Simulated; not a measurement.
CsPH₂O₄ in space group P2_1 (No. 4; Pearson symbol mP16) at seven volumes, plane-wave PAW r²SCAN, shape and atoms relaxed at each. One row is withheld.

| V (Å³/atom) | P (GPa) | gap on the k-mesh (eV) |
|---|---|---|
| 13.350 | 2.53 | 6.39 |
| 13.790 | 1.52 | 6.24 |
| 14.230 | ? | ? |
| 14.670 | 0.00 | 5.97 |
| 15.110 | -0.57 | 5.84 |
| 15.550 | -1.05 | 5.72 |
| 15.990 | -1.45 | 5.61 |

Task: Fit the shown pressures and predict the withheld one.

Result: P = (3/2)B₀(x^(7/2) − x^(5/2))[1 + (3/4)(B′ − 4)(x − 1)] with x = (V₀/V)^(2/3). Least squares on the six rows gives V₀ = 14.670 Å³/atom, B₀ = 21.0 GPa, B′ = 5.17. At V = 14.230, x = 1.0205 and P = 0.69 GPa. The run itself gave 0.69 GPa.

Task: Do the same for the gap.

Result: A parabola in y = ln(V/V₀) gives E_g = 5.97 + (-4.3)y + (2)y² eV; at y = -0.0305 that is 6.10 eV. The run gave 6.10 eV.

The workflow started from a Materials Project entry (that database holds measured and hypothetical structures alike); the Crystallography Open Database files this formula in space group No. 4, but the cells were not matched. Its standing as an ambient phase is unchecked. Symmetry was held in the r²SCAN relaxation; whether a distortion lowers the energy is not shown. Scalar-relativistic: spin–orbit coupling is off unless named, which matters more the heavier the elements.

Potentials: the later of the program's two PAW sets.
